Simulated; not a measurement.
AlN in space group P6_3mc (No. 186; Al on 2a, Al on 2b, N on 2a, N on 2b) at seven volumes, DFT-HSE06 with PAW potentials, shape and atoms relaxed at each. One row is withheld.

```csv
V (Å³/atom),P (GPa),gap on the k-mesh (eV)
9.454,23.88,5.45
9.766,?,?
10.077,6.82,5.36
10.389,-0.03,5.31
10.701,-5.95,5.26
11.012,-11.09,5.05
11.324,-15.52,4.79
```

Question: Fit the shown pressures and predict the withheld one.

Answer: Third-order Birch–Murnaghan: P = (3/2)B₀(x^(7/2) − x^(5/2))[1 + (3/4)(B′ − 4)(x − 1)] with x = (V₀/V)^(2/3). Least squares on the six rows gives V₀ = 10.388 Å³/atom, B₀ = 212.0 GPa, B′ = 3.81. At V = 9.766, x = 1.0420 and P = 14.72 GPa. The run itself gave 14.73 GPa.

Question: Do the same for the gap.

Answer: A parabola in y = ln(V/V₀) gives E_g = 5.33 + (-3.6)y + (-26)y² eV; at y = -0.0617 that is 5.45 eV. The run gave 5.41 eV. The parabola is a poor model here: the gap falls slowly up to 10.701 Å³/atom and several times faster beyond, as when another band edge takes over. One smooth curve blurs this kink, and its slope at V₀ is too steep.

A made-up cell: these elements were put on the sites of a structure type. Its sites differ from those of the usual phase in this space group: another stacking or structure type. Symmetry was held in the HSE06 relaxation; its stability against distortions is not shown here.

Potentials: the later of the program's two PAW sets.
